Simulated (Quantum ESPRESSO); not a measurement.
Quadrupole interaction in Ba$_{2}$BrClF$_{2}$ (changed cell)

```yaml
crystal:
  lattice:
    - [4.50315, 0.00000, 0.00000]
    - [0.00000, 4.50315, 0.00000]
    - [0.00000, 0.00000, 7.50618]
  atoms:
    - { symbol: Ba, position: [0.00000, 0.50000, 0.80054] }
    - { symbol: Ba, position: [0.50000, 0.00000, 0.19543] }
    - { symbol: Cl, position: [0.50000, 0.00000, 0.65154] }
    - { symbol: Br, position: [0.00000, 0.50000, 0.35546] }
    - { symbol: F, position: [0.50000, 0.50000, 0.99852] }
    - { symbol: F, position: [0.00000, 0.00000, 0.99852] }
```
The cell was made here from a computed Materials Project entry: one of 2 Br replaced by Cl, cell and atoms relaxed (PBE without dispersion, pw.x of a modified build of Quantum ESPRESSO, symmetry kept). The parent is BaBrF in P4/nmm; whether this form has been observed was not checked. The swapped cell is a model, not a known phase. Stability against distortions was not tested.

Convention: |Vzz| is the largest principal value, η_Q = (Vxx − Vyy)/Vzz, |C_Q| = |eQVzz/h|. Cores are frozen. Against all-electron runs on small test molecules, this scheme's |Vzz| missed by −3 to −9 % on Cl, −5 % on Br. Ba had no test against all-electron runs. Spin–orbit coupling is left out, a limit on Ba. The structure is static (0 K, no zero-point motion).

Quadrupole moments taken as inputs (sizes, barn, from the tables of PySCF and pymatgen): ¹³⁷Ba 0.245, ³⁵Cl 0.0817, ⁷⁹Br 0.313.

Problem. What do the calculations give at each independent site (field gradients by a PBE PAW density (pw.x of Quantum ESPRESSO, JTH datasets) with the all-electron reconstruction of Petrilli and co-workers, 25 Ha, k-mesh 5×5×3 through Γ)?

Solution. 
```
site            site symmetry  Vzz (10²¹ V/m²)   η_Q   ∣C_Q∣ (MHz)
--------------  -------------  ---------------  ----  ------------
Ba1 (atom 1)              4mm             0.86  0.00  5.11 (¹³⁷Ba)
Ba2 (atom 2)              4mm             2.41  0.00  14.3 (¹³⁷Ba)
Cl (atom 3)               4mm            -1.05  0.00   2.07 (³⁵Cl)
Br (atom 4)               4mm            -2.01  0.00   15.2 (⁷⁹Br)
F (atoms 5, 6)            2mm        under 0.2     –             –
```
